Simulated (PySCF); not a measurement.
C2H6Zn (SMILES [CH3][Zn][CH3]): values from several kinds of calculation

| quantity | value | level | conditions |
|---|---|---|---|
| dipole moment | 0.00 D | CAM-B3LYP/def2-TZVPD, PySCF | [1] |
| dipole moment | 0.00 D | PBE/def2-TZVPD, PySCF | [1] |
| dipole moment | 0.00 D | ωB97X/def2-TZVPD, PySCF | [2] |
| highest occupied level | -8.48 eV | CAM-B3LYP/def2-TZVPD, PySCF | [1] |
| highest occupied level | -6.04 eV | PBE/def2-TZVPD, PySCF | [1] |
| highest occupied level | -9.55 eV | ωB97X/def2-TZVPD, PySCF | [2] |
| mean static polarisability | 53.3 bohr³ | CAM-B3LYP/def2-TZVPD, PySCF | [1] |
| mean static polarisability | 56.9 bohr³ | PBE/def2-TZVPD, PySCF | [1] |
| mean static polarisability | 52.0 bohr³ | ωB97X/def2-TZVPD, PySCF | [2] |
| orbital gap | 9.00 eV | CAM-B3LYP/def2-TZVPD, PySCF | [1] |
| orbital gap | 5.38 eV | PBE/def2-TZVPD, PySCF | [1] |
| orbital gap | 10.86 eV | ωB97X/def2-TZVPD, PySCF | [2] |

[1] gas phase, geometry B3LYP-D3(BJ)/def2-SVP. [2] gas phase, geometry r2SCAN-D4/def2-SVP, a stationary point held by symmetry that is not a minimum.

Each value carries the errors of the level beside it; levels differ from row to row.
